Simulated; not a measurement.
Cs2KZrOF5:
```cif
data_Cs4F10K2O2Zr2
_chemical_formula_sum 'K2 Cs4 Zr2 O2 F10'
_space_group_name_H-M_alt 'I4mm'
_space_group_IT_number 107
_space_group_name_Hall 'I 4 -2'
_cell_length_a 6.37393
_cell_length_b 6.37393
_cell_length_c 9.10955
_cell_angle_alpha 90.000
_cell_angle_beta 90.000
_cell_angle_gamma 90.000
loop_
_atom_site_label
_atom_site_type_symbol
_atom_site_symmetry_multiplicity
_atom_site_Wyckoff_symbol
_atom_site_fract_x
_atom_site_fract_y
_atom_site_fract_z
_atom_site_occupancy
K1 K 2 a 0.00000 0.00000 0.49930 1
Cs1 Cs 4 b 0.00000 0.50000 0.24299 1
Zr1 Zr 2 a 0.00000 0.00000 0.98272 1
O1 O 2 a 0.00000 0.00000 0.77893 1
F1 F 8 c 0.22506 0.22506 0.00785 1
F2 F 2 a 0.00000 0.00000 0.22167 1
```
(The calculation used a cell of 10 atoms; values per cell refer to that cell.)

Relaxed at zero pressure with the unnamed program at the LDA level (PAW).

### Question
The volume is lowered by 9 % and shape and atoms relax at that volume. What pressure results, and how do the axes share the change?

### Answer
5.6 GPa; a -3.1 %, b -3.1 %, c -3.2 %; the energy rises by 26 meV/atom.

### Question
The gap sampled on the k-mesh is 5.07 eV before. And after?

### Answer
4.97 eV.

### Question
Give the new structure.

### Answer

Space group I4mm (No. 107); a = 6.179 Å, b = 6.179 Å, c = 8.821 Å, α = 90.00°, β = 90.00°, γ = 90.00°

```tsv
atom	site	symmetry	x	y	z
K	2a	4mm	0.0000	0.0000	0.4956
Cs	4b	2mm.	0.0000	0.5000	0.2458
Zr	2a	4mm	0.0000	0.0000	0.9816
O	2a	4mm	0.0000	0.0000	0.7722
F	8c	..m	0.2292	0.2292	0.0087
F	2a	4mm	0.0000	0.0000	0.2242
```

The phase is kept; no other phase was compared at this pressure.

The first step of the workflow began from a Materials Project structure, measured or hypothetical; the Crystallography Open Database copy checked does not list it. Whether it is the stable phase at ambient conditions was not checked. The LDA relaxation kept the symmetry of its start; its stability against distortions is not shown here. No spin polarisation was allowed. Scalar-relativistic: spin–orbit coupling is off unless named, which matters more the heavier the elements.

Potentials: the later of the program's two PAW sets.
